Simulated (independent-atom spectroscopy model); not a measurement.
Ion backscattering of LaB₂Rh₂C

Material: LaB₂Rh₂C, density 7.956 g/cm³ (from a DFT-relaxed cell). Calculated for a thin film: kinematic factor at the mean atomic weight, Rutherford cross section in the laboratory frame with L'Ecuyer screening, area = atoms × cross section. Energy loss, isotope splitting and nuclear resonances are left out, resolution is ideal, and atoms about as light as the ion give no peak.

Input settings:

```yaml
task: "rbs"
elements: ["La", "B", "Rh", "C"]
counts: [1, 2, 2, 1]
density: 7.956   # g/cm^3
ion: "He"
ion_energy: 2.0   # MeV
scattering_angle: 165   # deg
```

Conditions: 2 MeV ⁴He ions, scattering angle 165°.

```tsv
energy (keV)	assignment	relative intensity	kinematic factor	cross section (b/sr)
433	B	0.94	0.2166	0.0252
512	C	0.72	0.2559	0.0384
1716	Rh	100.0	0.8581	2.69
1786	La	80.1	0.8929	4.30
```
